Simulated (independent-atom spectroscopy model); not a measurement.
Simulated characterisation of La₂Fe₂Se₂O₃

Density 6.134 g/cm³ (from a DFT-relaxed cell); formula mass 595 g/mol; mass fractions La 46.7 %, Fe 18.8 %, Se 26.5 %, O 8.1 %.

**Electron mean free paths.** Computed with TPP-2M (inelastic) and free-atom Dirac partial waves (elastic, transport); the effective attenuation length for overlayers is L = λ(1 − 0.738 ω) with albedo ω = λ/(λ + λ_tr). The TPP-2M gap parameter is set to 0, which shortens the paths if the solid is an insulator. Both formulas are extrapolated above 2 keV.

TPP-2M valence count per formula unit: 64; free-electron plasmon energy 23.4 eV.

```csv
energy (eV),inelastic λ (nm),elastic (nm),transport (nm),albedo,attenuation length (nm)
100,0.488,0.295,0.930,0.344,0.364
200,0.638,0.413,1.25,0.337,0.479
300,0.802,0.502,1.66,0.326,0.609
413,0.983,0.589,2.21,0.308,0.760
1140,2.04,1.01,6.73,0.233,1.69
1400,2.39,1.14,8.73,0.215,2.01
2000,3.16,1.40,14.0,0.185,2.73
5000,6.66,2.48,51.8,0.114,6.10
```

**Photoelectron survey.** Simulated survey. Each area is atoms × Dirac-Hartree-Slater cross section × dipole angular factor (unpolarised light) × TPP-2M mean free path, with flat transmission and tabulated elemental binding energies, so there are no chemical shifts. The TPP-2M gap parameter is set to 0, which shortens the paths if the solid is an insulator. Listed are full shells bound by more than 14 eV, with kinetic energy above 150 eV and area above 1 % of the strongest (a doublet is listed only if both partners pass the cuts on binding and kinetic energy, and then whole if its stronger partner passes 1 %); Auger lines and the 2s levels of N, O and F are left out, and shallow levels are bands in real solids.

Conditions: photon energy 1486.7 eV, 54.7° between source and analyser.

Peaks as binding energy (eV) (assignment, relative intensity): 16.8 (La 5p3/2, 3.1), 19.3 (La 5p1/2, 1.5), 34.3 (La 5s, 1.6), 52.7 (Fe 3p, 10.9), 54.6 (Se 3d5/2, 8.8), 55.5 (Se 3d3/2, 6.1), 91.3 (Fe 3s, 4.8), 102.5 (La 4d5/2, 24.5), 105.3 (La 4d3/2, 17.0), 160.7 (Se 3p3/2, 18.5), 166.5 (Se 3p1/2, 9.6), 196.0 (La 4p3/2, 17.5), 205.8 (La 4p1/2, 8.4), 229.6 (Se 3s, 8.6), 274.7 (La 4s, 6.9), 532.0 (O 1s, 21.1), 706.8 (Fe 2p3/2, 43.6), 719.9 (Fe 2p1/2, 22.3), 836.0 (La 3d5/2, 100.0), 844.6 (Fe 2s, 16.6), 853.0 (La 3d3/2, 67.9), 1128.0 (La 3p3/2, 30.0), 1209.0 (La 3p1/2, 11.6).

**Photon attenuation.** Mixture-rule values, computed from tabulated elemental coefficients (Elam et al. 2002): photoabsorption, coherent and incoherent scattering.

| hν (keV) | μ/ρ (cm²/g) | half-value layer (mm) | photo (%) | coherent (%) | incoherent (%) |
| --- | --- | --- | --- | --- | --- |
| 5 | 227.2 | 0.00497 | 98.3 | 1.7 | 0.0 |
| 10 | 136.0 | 0.00831 | 98.4 | 1.5 | 0.1 |
| 15 | 69.65 | 0.0162 | 97.9 | 1.9 | 0.1 |
| 17.48 | 46.29 | 0.0244 | 97.4 | 2.4 | 0.2 |
| 20 | 32.22 | 0.0351 | 96.7 | 3.0 | 0.3 |
| 30.1 | 10.61 | 0.106 | 93.8 | 5.1 | 1.1 |
| 55.3 | 6.260 | 0.180 | 94.7 | 3.4 | 1.9 |
| 100 | 1.329 | 0.850 | 85.4 | 5.8 | 8.8 |
| 122.1 | 0.8109 | 1.39 | 79.3 | 6.7 | 14.1 |
| 127 | 0.7381 | 1.53 | 77.8 | 6.8 | 15.3 |
